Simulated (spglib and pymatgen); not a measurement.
**HgPd structure problem**

Input:

```
CELL_PARAMETERS angstrom
      3.06139     0.00000     0.00000
      0.00000     3.06139     0.00000
      0.00000     0.00000     3.77477
ATOMIC_POSITIONS crystal
  Hg 0.00000 0.00000 0.00000
  Pd 0.50000 0.50000 0.50000
```

### Question
What is the symmetry of this crystal? Give space group, standard cell and sites.

### Answer
Tetragonal, point group 4/mmm, Pearson symbol tP2; the primitive cell holds 2 atoms. Sites, in one of the equivalent choices of origin:

Space group P4/mmm (No. 123); a = b = 3.0614 Å, c = 3.7748 Å, α = β = γ = 90.00°

```csv
atom,site,symmetry,x,y,z
Hg,1a,4/mmm,0.0000,0.0000,0.0000
Pd,1d,4/mmm,0.5000,0.5000,0.5000
```

Coordinates from mp-2685 of the Materials Project (computed, not measured). By spglib and pymatgen, symprec 0.01 Å.
